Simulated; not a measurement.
ZrP₂ and its competing phases

The calculation used an electronic-structure code, DFT PBE, scalar-relativistic, plane waves, PAW. Settings: cutoff 420 eV, Γ-centred meshes spaced at most about 0.3 Å⁻¹, and about 0.25 Å⁻¹ or finer for metals (2π included), Gaussian smearing. No spin polarisation.

Energies over the elements count from the elements' standard structures at the same level, with no fitted energy shifts. The references include black phosphorus.

These are static total energies at zero pressure. The reference form of P is held partly by dispersion forces, which this level lacks.

The competitors are the elements and 4 reference phases of this chemical system (from databases or known types: Zr3P, Zr7P4, ZrP, ZrP2), relaxed at the same level; other known phases may be missing.

The candidate was reached from: a relaxed cell, shaken at random and relaxed again.

```xyz
6
Lattice="4.9717 0.0000 0.0000 -1.1282 4.9485 0.0000 -2.4835 -0.6068 4.4205" Properties=species:S:1:pos:R:3 pbc="T T T"
Zr    2.7387    2.4366    1.9407
Zr    0.2547    0.3104    0.1297
P    -0.9800    0.0956    2.3604
P     0.1461    2.8940    3.3229
P     0.5813    0.8138    3.7166
P     0.3203    2.9151    0.6863
```

Q: Where does it stand against these competitors?

A: Not the lowest form: another structure of the same formula lies lower. Its formation energy is -0.780 eV/atom. The lowest competing phase at this composition is this:

```csv
phase,space group,source,share of atoms,ΔE_f (eV/atom)
ZrP2,Pnma (No. 62),Materials Project,1.0000,-1.018
```

The candidate lies 0.24 eV/atom above this phase. The candidate matches no cell in the subsets of the Crystallography Open Database and the Materials Project at hand. A phase this far over the hull is unlikely to be made. It holds P–P units of three or more atoms (shortest 2.16 Å).
